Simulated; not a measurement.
What DFT gives for HfH2

```yaml
crystal:
  lattice:
    - [0.00000, 3.21951, 3.21951]
    - [3.21951, 0.00000, 3.21951]
    - [3.21951, 3.21951, 0.00000]
  atoms:
    - { symbol: H, position: [0.62500, 0.62500, 0.62500] }
    - { symbol: H, position: [0.12500, 0.62500, 0.62500] }
    - { symbol: H, position: [0.62500, 0.62500, 0.12500] }
    - { symbol: H, position: [0.62500, 0.12500, 0.62500] }
    - { symbol: Hf, position: [0.00000, 0.00000, 0.00000] }
    - { symbol: Hf, position: [0.25000, 0.25000, 0.25000] }
```

Method: PBEsol, no spin polarisation; PAW, plane waves to 420 eV, 9×9×9 Γ-centred mesh, fermi-dirac occupations (width 0.1 eV), atoms fixed.

Question: Metal or insulator?

Answer: It is a metal, with about 5.8 states/eV a cell as the mean within 0.25 eV of the Fermi level, mostly Hf d (88 %).

Question: How is the charge shared?

Answer: Bader charges in e: Hf +0.69, H -0.34. In the mean Hf gives up most and H takes most.

Question: Is it stable against the elements?

Answer: 0.83 eV an atom against the elements' usual phases (free molecules for gases, crystals otherwise, with no correction for O₂ or N₂), so at this geometry it isn't bound against them. Relaxing would lower it.

Question: What do density and ELF say about some of the short contacts?

Answer: H–H at 2.28 Å: least valence density 0.10 e/Å³ and ELF 0.16 there. H–Hf at 2.67 Å: least valence density 0.15 e/Å³ and ELF 0.23 there. Hf–Hf at 2.79 Å: least valence density 0.34 e/Å³ and ELF 0.34 there. These are pseudo-fields; inside the PAW spheres they differ from the all-electron ones.

Origin: a known structure type with other elements, at an estimated volume, so it need not be a known compound.

Timing: the run behind this (6 atoms in its input) took 67 s of wall time on one thread (processor not recorded). The program was a development build.
